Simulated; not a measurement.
Property card for two-dimensional As

As:
```
CELL_PARAMETERS angstrom
      2.72105     0.00000     0.00000
     -1.36052     2.35650     0.00000
      0.00000     0.00000    26.00000
ATOMIC_POSITIONS crystal
  As 0.00000 0.00000 0.50000
```
The layer is periodic in x and y and isolated along z.

Method: r²SCAN+D4 (plane waves, PAW). Lattice and atoms are relaxed at this level; other levels are named.

Structure:

| Property | Result |
|---|---|
| In-plane lattice | a = 2.721 Å |
| Distance between the outermost nuclei | 0.00 Å |

Electronic structure:

| Quantity | Value |
|---|---|
| Electronic character | metallic |
| Work function | 4.96 eV |
| Gap with spin–orbit coupling | none |

Space group P6/mmm (flat triangular-type). The layer was typed in or built on a layer type; whether it exists free-standing was not checked. It is flat by the symmetry kept. The r²SCAN+D4 relaxation kept the symmetry of its start; its stability against distortions is not shown here. Spin–orbit coupling is left out wherever it is not named.

Potentials: the later of the program's two PAW sets.
